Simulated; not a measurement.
A starting guess for MoW:

```xyz
2
Lattice="2.8305 0.0000 0.0000 0.0000 2.8305 0.0000 0.0000 0.0000 3.9229" Properties=species:S:1:pos:R:3 pbc="T T T"
Mo     0.0000     0.0000     0.0000
W      1.4153     1.4153     1.9615
```

Question: What pressure does plane-wave PAW PBE find here?

Answer: 9.2 GPa.

Question: Cell and atoms are relaxed under the start's symmetry. What changes?

Answer: The volume grows by 1.5 % and the energy changes by -476 meV/atom; the space group stays P4/mmm, but the cell is now almost cubic, close to the CsCl type (Pm-3m). Structure at the end of this first relaxation, on a 12×12×9 k-mesh:
```xyz
2
Lattice="3.1695 0.0000 0.0000 0.0000 3.1695 0.0000 0.0000 0.0000 3.1743" Properties=species:S:1:pos:R:3 pbc="T T T"
Mo     0.0000     0.0000     0.0000
W      1.5848     1.5848     1.5872
```

The start of the workflow was typed in or built on a structure type; neither database checked (COD, Materials Project) lists it. Whether it is the stable phase at ambient conditions was not checked. The cell was relaxed with PBE under the symmetry of its start; its stability against distortions is not shown here. No spin polarisation was allowed. Spin–orbit coupling is left out wherever it is not named.

Potentials: the earlier of the program's two PAW sets.
